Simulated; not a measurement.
Each is relaxed and computed with PBE (plane waves, PAW). Which is the only one with a gap?
(A) FeGe2, R-3m (Fe on 3a, Ge on 6c)
(B) FeGe, I4/mmm (Ge on 2a, Fe on 2b)
(C) FeSi2, I4/mcm (Si on 8h, Fe on 4a)
(D) FeS2, Pnnm (Fe on 2a, S on 4g)

D, FeS2, Pnnm (Fe on 2a, S on 4g). FeS2: gap 0.86 eV (indirect); FeSi2: metal; FeGe: metal; FeGe2: metal. Spin orders computed, not proven ground states: FeSi2, I4/mcm (Si on 8h, Fe on 4a) antiferromagnetic; FeGe, I4/mmm (Ge on 2a, Fe on 2b) antiferromagnetic; FeGe2, R-3m (Fe on 3a, Ge on 6c) antiferromagnetic. Constructed cells (a structure type filled with these elements, in neither database checked): FeSi2, I4/mcm (Si on 8h, Fe on 4a); FeGe, I4/mmm (Ge on 2a, Fe on 2b); FeGe2, R-3m (Fe on 3a, Ge on 6c). Began spin-polarised and lost the moments: FeS2, Pnnm (Fe on 2a, S on 4g). All cells were relaxed under the symmetry of their starts (and spin orders); stability against distortions was not tested throughout. Cells of antiferromagnets are given as chemical subcells. Scalar-relativistic: spin–orbit coupling is off unless named, which matters more the heavier the elements.

Potentials: the later of the program's two PAW sets.
